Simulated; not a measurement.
BaClF in space group P4/nmm (No. 129; Cl on 2c, F on 2a, Ba on 2c) under volume change, plane-wave PAW PBE, shape and atoms relaxed at each volume.

```tsv
V (Å³/atom)	E − E(relaxed) (meV/atom)	P (GPa)	gap on the k-mesh (eV)
21.823	29.8	4.85	5.30
22.542	12.5	2.94	5.36
23.262	2.9	1.34	5.41
23.981	0.0	0.00	5.44
24.700	?	?	?
25.420	9.8	-2.05	5.48
26.139	?	?	?
```

Q: Some entries are withheld; supply them.

A: 
- 24.700, E − E(relaxed) (meV/atom): 2.6
- 24.700, P (GPa): -1.12
- 24.700, gap on the k-mesh (eV): 5.47
- 26.139, E − E(relaxed) (meV/atom): 20.7
- 26.139, P (GPa): -2.79
- 26.139, gap on the k-mesh (eV): 5.48

Q: What does a third-order Birch–Murnaghan fit give for V₀, B₀ and B′?

A: V₀ = 23.98 Å³/atom, B₀ = 40.5 GPa, B′ = 5.1.

The workflow started from an entry of the Crystallography Open Database (COD). Whether it is the stable phase at ambient conditions was not checked. The PBE relaxation kept the symmetry of its start; its stability against distortions is not shown here. Spin–orbit coupling is left out wherever it is not named.

Potentials: the later of the program's two PAW sets.
